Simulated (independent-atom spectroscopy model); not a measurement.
**Angle-resolved photoemission from 5.6 nm Fe on Si**

Simulated: angle-resolved photoelectron peak ratio of a uniform film on a substrate, with effective attenuation lengths from TPP-2M inelastic mean free paths (nominal band gaps) corrected for elastic scattering by the single-scattering albedo, Dirac-Hartree-Slater cross sections, magic-angle geometry in the dipole approximation. Angles are from the surface normal. Film Fe (7.32 g/cm³) on Si (2.33 g/cm³), photon energy 9251.7 eV, peaks Fe 1s (film) and Si 1s (substrate).

Attenuation lengths: 2.60 nm for the film peak in the film, 7.86 nm for the substrate peak in the film and 12.1 nm in the substrate.

The ratio is R = R∞·[1 − exp(−d/(L_f cos θ))]/exp(−d/(L_s cos θ)), with L_f and L_s the first two lengths and R∞ = 3.229 the ratio of the bulk signals, which holds the third.

| emission angle (°) | film/substrate ratio |
| --- | --- |
| 0 | 5.82 |
| 10 | 5.90 |
| 20 | 6.19 |
| 30 | 6.73 |
| 40 | 7.69 |
| 45 | 8.42 |
| 50 | 9.43 |
| 55 | 10.9 |
